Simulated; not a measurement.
MgO:
```xyz
2
Lattice="0.0000 2.1071 2.1071 2.1071 0.0000 2.1071 2.1071 2.1071 0.0000" Properties=species:S:1:pos:R:3 pbc="T T T"
Mg     2.1071     2.1071     2.1071
O      0.0000     0.0000     0.0000
```

Tensor components refer to the Cartesian frame of this cell.

### Question
Give the high-frequency dielectric tensor and the Born effective charge tensors of the independent atoms from DFPT, the unnamed program at the PBEsol level (PAW).

### Answer

ε∞:
```
3.25  0.00  0.00
0.00  3.25  0.00
0.00  0.00  3.25
```
Z* of atom 1 (Mg), rows: field, columns: displacement, in e:
```
1.98  0.00  0.00
0.00  1.98  0.00
0.00  0.00  1.98
```
Z* of atom 2 (O), rows: field, columns: displacement, in e:
```
-1.98   0.00   0.00
 0.00  -1.98   0.00
 0.00   0.00  -1.98
```

Space group Fm-3m (rock salt). The cell was relaxed with PBEsol under the symmetry of its start; phonons on a q-mesh show no instability.

Potentials: the later of the program's two PAW sets.
